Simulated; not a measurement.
Cr3As: which magnetic state is lowest?

Theory: DFT PBE, scalar-relativistic, plane waves, PAW.

```yaml
crystal:
  lattice:
    - [0.00000, 2.88728, 2.88728]
    - [2.88728, 0.00000, 2.88728]
    - [2.88728, 2.88728, 0.00000]
  atoms:
    - { symbol: Cr, position: [0.25000, 0.25000, 0.25000] }
    - { symbol: Cr, position: [0.75000, 0.75000, 0.75000] }
    - { symbol: Cr, position: [0.50000, 0.50000, 0.50000] }
    - { symbol: As, position: [0.00000, 0.00000, 0.00000] }
```

```
plane-wave cutoff                               : 420 eV
Γ-centred k-mesh                                : 12×12×12
occupation rule                                 : Gaussian smearing, 0.1 eV
list of starting moments (μB, in atom order)    : 3 3 0 0
check for lower electronic states after the SCF : off
```

All runs keep this geometry, which isn't relaxed for the lowest state (largest force there 0.000 eV/Å, pressure 6.4 GPa; forces reach 0.04 eV/Å in another state) and needn't be a stable compound; relaxing each order would shift the differences by some 10 meV/atom, going by the pressures and a bulk modulus of about 150 GPa. Signs run over the atoms with starting moments. A propagation vector, in units of the reciprocal vectors, doubles the cell, which takes an equally dense mesh. The large starts are 4.5 4.5 0 0 μB. The small starts are 0.5 0.5 0 0 μB. Site moments are spin moments in atom-centred spheres that scale with the neighbour distance. The states are those that the runs reached from these starts; a lower one can exist.

| start | ends | energy above lowest (meV/atom) | site moments (μB) | gap on mesh (eV) | P (GPa) |
| --- | --- | --- | --- | --- | --- |
| no spin | non-magnetic | 29.4 | none over 0.05 | metal | -0.5 |
| ferromagnetic | ferromagnetic | 29.2 | Cr +0.22 (×2) | metal | -0.4 |
| large parallel starting moments | ferrimagnetic | 0.00 | Cr +1.19 (×2), Cr -1.54 | metal | 6.4 |
| antiferromagnetic in the cell, signs +- | non-magnetic | 29.4 | none over 0.05 | metal | -0.5 |
| antiferromagnetic, doubled cell, propagation vector (0, 0, 1/2) | antiferromagnetic | 27.9 | Cr +0.49 (×2), Cr -0.66, Cr -0.49 (×2), Cr +0.66 | metal | 0.9 |
| antiferromagnetic, doubled cell, propagation vector (0, 1/2, 1/2) | non-magnetic | 29.4 | none over 0.05 | metal | -0.5 |
| small parallel starting moments | ferromagnetic | 29.2 | Cr +0.22 (×2) | metal | -0.4 |

Cost: 7 runs of about 5.7 core-minutes in all, on Arm Neoverse V2 (shared hosts).